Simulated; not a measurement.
Si (diamond, Fd-3m) under volume change, DFT-PBE with PAW potentials, scaled uniformly.

```csv
V (Å³/atom),E − E(relaxed) (meV/atom),P (GPa),gap on the k-mesh (eV)
18.615,54.3,10.26,0.44
19.229,22.8,6.29,0.50
19.842,5.4,2.90,0.57
20.456,0.0,0.00,0.62
21.070,4.8,-2.46,0.68
21.684,(withheld),(withheld),(withheld)
22.297,(withheld),(withheld),(withheld)
```

Q: Some entries are withheld; supply them.

A: 
- 21.684, E − E(relaxed) (meV/atom): 18.4
- 21.684, P (GPa): -4.56
- 21.684, gap on the k-mesh (eV): 0.72
- 22.297, E − E(relaxed) (meV/atom): 39.4
- 22.297, P (GPa): -6.34
- 22.297, gap on the k-mesh (eV): 0.77

Q: What does a third-order Birch–Murnaghan fit give for V₀, B₀ and B′?

A: V₀ = 20.46 Å³/atom, B₀ = 88.7 GPa, B′ = 4.3.

Q: How does the gap respond to pressure near equilibrium?

A: dE_g/d ln V ≈ 1.8 eV, so dE_g/dP = −(dE_g/d ln V)/B₀ ≈ -21 meV/GPa (for the gap sampled on this mesh).

The cell was relaxed with PBE under the symmetry of its start.

Potentials: the earlier of the program's two PAW sets.
